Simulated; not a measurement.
## Relaxing a structure of VN

The start is a generated trial cell of VN in the rocksalt structure type. The cell and all atomic positions are relaxed at zero pressure with PBEsol (plane waves to 420 eV, PAW, scalar-relativistic). The first steps use a coarse 9×9×9 k-mesh.

The start:
```
VN
1.0
    0.00000     2.11115     2.11115
    2.11115     0.00000     2.11115
    2.11115     2.11115     0.00000
N V
1 1
Direct
  0.00000   0.00000   0.00000
  0.50000   0.50000   0.50000
```
Spin-polarised start, with parallel moments on V.

Problem. How large is the pressure on the unrelaxed cell, and of which sign?

Solution. -29 GPa (negative: the cell is under tension).

Problem. By how much does the energy per atom fall from start to end?

Solution. 0.10 eV/atom.

Problem. How does the volume per atom move from start to end?

Solution. -10.2 %, from 9.41 to 8.45 Å³/atom.

Problem. How do the shortest distances between atoms change?

Solution. The closest pairs of elements (up to four, under 3.6 Å), start → end: N–V 2.11 → 2.04 Å; N–N 2.99 → 2.88 Å; V–V 2.99 → 2.88 Å.

Problem. Write out the relaxed structure.

Solution. 
Space group Fm-3m (No. 225); a = b = c = 4.0731 Å, α = β = γ = 90.00°

| atom | site | symmetry | x | y | z |
|---|---|---|---|---|---|
| N | 4a | m-3m | 0.0000 | 0.0000 | 0.0000 |
| V | 4b | m-3m | 0.5000 | 0.5000 | 0.5000 |
(The calculation used a cell of 2 atoms; values per cell refer to that cell.)

The space group stays Fm-3m (No. 225) (the run could not lower it); the end is rock salt type, with 2 atoms in the primitive cell. Final values are on a 20×20×20 k-mesh of the relaxed cell. No spin polarisation in the result: the starting moments vanished.

The run could not lose the symmetry of its start.

All atoms sit on sites fixed by symmetry, so only the cell could relax.
